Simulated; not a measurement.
MgGa2O4:
```xyz
14
Lattice="0.0000 4.2247 4.2247 4.2247 0.0000 4.2247 4.2247 4.2247 0.0000" Properties=species:S:1:pos:R:3 pbc="T T T"
Ga     5.2809     5.2809     5.2809
Ga     5.2809     3.1686     3.1686
Ga     3.1686     5.2809     3.1686
Ga     3.1686     3.1686     5.2809
Mg     2.1124     2.1124     2.1124
Mg     0.0000     0.0000     0.0000
O      7.2998     7.2998     7.2998
O      7.2998     5.3744     5.3744
O      5.3744     7.2998     5.3744
O      5.3744     5.3744     7.2998
O      3.2621     3.2621     3.2621
O      3.2621     5.1874     5.1874
O      5.1874     3.2621     5.1874
O      5.1874     5.1874     3.2621
```

Relaxed with PBE.

Give the optical modes at the zone centre with their infrared and Raman activity from DFPT, the unnamed program at the PBE level (PAW).

Transverse frequencies, without the LO–TO term; a row sums one degenerate level.

```
ω (cm⁻¹)  degeneracy  IR ((D/Å)²/amu)  Raman (Å⁴/amu)  activity
--------  ----------  ---------------  --------------  --------
129                3             0.00               0    silent
202                2             0.00               0    silent
211                3             0.87               0        IR
284                3             0.00            0.28     Raman
287                3             0.00               0    silent
325                2             0.00            0.83     Raman
351                3           159.78               0        IR
378                3             0.00               0    silent
379                1             0.00               0    silent
384                3             6.59               0        IR
482                3             0.00            0.55     Raman
511                2             0.00               0    silent
548                3            38.66               0        IR
572                3             0.00              11     Raman
641                1             0.00               0    silent
662                1             0.00              47     Raman
```

How high does the top mode go among those that the LO–TO term moves?

666 cm⁻¹ for q along x.

Space group Fd-3m (spinel). The PBE relaxation kept the symmetry of its start.

Potentials: the later of the program's two PAW sets.
